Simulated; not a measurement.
Relaxed structure of SF6 on the (100) surface of TaN, one molecule per 33.7 Å² (the molecule's atoms stand last):

```xyz
31
Lattice="5.7616 0.0000 0.0000 0.0000 5.8570 0.0000 0.0000 0.0000 27.0777" Properties=species:S:1:pos:R:3 pbc="T T T"
N     0.0000    4.3928    8.0000
N     0.0000    1.4643    8.0000
N     2.8808    4.3928    8.0000
N     2.8808    1.4643    8.0000
Ta    1.4404    0.0000    8.8454
Ta    1.4404    2.9285    8.8454
Ta    4.3212    0.0000    8.8454
Ta    4.3212    2.9285    8.8454
N     0.0000    2.9285   10.5362
N     0.0000    0.0000   10.5362
N     2.8808    2.9285   10.5362
N     2.8808    0.0000   10.5362
Ta    1.4404    4.3927   11.4124
Ta    1.4404    1.4643   11.4124
Ta    4.3212    4.3927   11.4124
Ta    4.3212    1.4643   11.4124
N     0.0000    1.4640   13.1012
N     0.0000    4.3930   13.1012
N     2.8808    1.4640   13.0984
N     2.8808    4.3931   13.0984
Ta    1.4402    2.9285   13.9674
Ta    1.4428    0.0000   13.9627
Ta    4.3214    2.9285   13.9674
Ta    4.3188    0.0000   13.9627
S     0.0000    0.0000   18.8658
F     0.0000    0.0000   20.4598
F     0.0000    0.0000   17.2618
F     0.7708   -1.3999   18.8629
F    -0.7708    1.3999   18.8629
F     1.3999    0.7706   18.8625
F    -1.3999   -0.7706   18.8625
```

Level of theory: DFT PBE+D3(BJ), scalar-relativistic, plane waves, PAW. Cutoff 420 eV; k points 3×3×1 on the computed 31-atom cell (Γ-centred); Gaussian smearing, width 0.10 eV; no spin polarisation. The cell repeats along c with a dipole correction in the vacuum.

The slab and the molecular layer are also computed alone at these places.

(1) How does the adsorption energy per molecule split into interaction and deformation?

(2) How much charge moves across the plane at z = 15.61 Å, midway between slab and molecule?

(3) How does the density difference (whole less rigid parts, positive where electrons gather), summed over the plane, run along c?

Results:

(1) E_ads = -0.225 eV: interaction of the rigid parts -0.177 eV, deformation of the slab +0.010 eV, deformation of the molecule with its lateral interactions -0.057 eV.

(2) No net charge (under 0.01 e); half the integral of |Δρ| is 0.03 e.

(3) (z (Å), Δρ (e/Å)): (6.06, 0.000), (6.35, 0.000), (6.49, 0.000), (6.77, 0.000), (7.05, 0.000), (7.33, 0.000), (7.47, 0.000), (7.76, 0.000), (8.04, 0.000), (8.32, 0.000), (8.46, 0.000), (8.74, 0.000), (9.03, 0.000), (9.17, 0.000), (9.45, 0.000), (9.73, 0.000), (10.01, 0.000), (10.15, 0.000), (10.44, 0.000), (10.72, 0.000), (10.86, 0.000), (11.14, 0.000), (11.42, 0.000), (11.71, 0.000), (11.85, 0.000), (12.13, 0.000), (12.41, 0.000), (12.69, 0.000), (12.83, 0.000), (13.12, 0.001), (13.40, 0.001), (13.54, 0.001), (13.82, 0.001), (14.10, 0.002), (14.39, 0.008), (14.53, 0.010), (14.81, 0.005), (15.09, -0.002), (15.37, -0.007), (15.51, -0.008), (15.80, -0.008), (16.08, -0.005), (16.22, -0.004), (16.50, -0.001), (16.78, -0.003), (17.06, -0.006), (17.21, -0.006), (17.49, -0.002), (17.77, -0.005), (18.05, 0.000), (18.19, 0.004), (18.47, 0.009), (18.76, 0.010), (18.90, 0.008), (19.18, -0.001), (19.46, -0.001), (19.74, 0.000), (19.89, 0.000), (20.17, 0.001), (20.45, 0.000), (20.59, 0.000), (20.87, 0.001), (21.15, 0.000), (21.44, 0.000), (21.58, 0.000), (21.86, 0.000), (22.14, 0.000), (22.42, 0.000), (22.56, 0.000), (22.85, 0.000)

The reference crystal is a form of TaN, which isn't its usual structure.

Wall-clock times, where recorded: PBE+D3(BJ) cell relaxation (2 atoms), 9.6 s; PBE+D3(BJ) single point (3 runs, 7 to 31 atoms), 4 to 35 s each; PBE+D3(BJ) relaxation (4 runs, 7 to 31 atoms), 11 s to 7.9 min each. They ran on 4 threads of Arm Neoverse V1 or Intel Xeon 6975P-C (Granite Rapids). Launch command of the longest: `dft run input.yaml --threads 4 --pin off --max-ram 10240MiB --backend cpu --events-out ev --progress --plain --runs-dir out`. The times give a sense of scale, and aren't a controlled comparison. The hosts were shared, and the program was a development build.
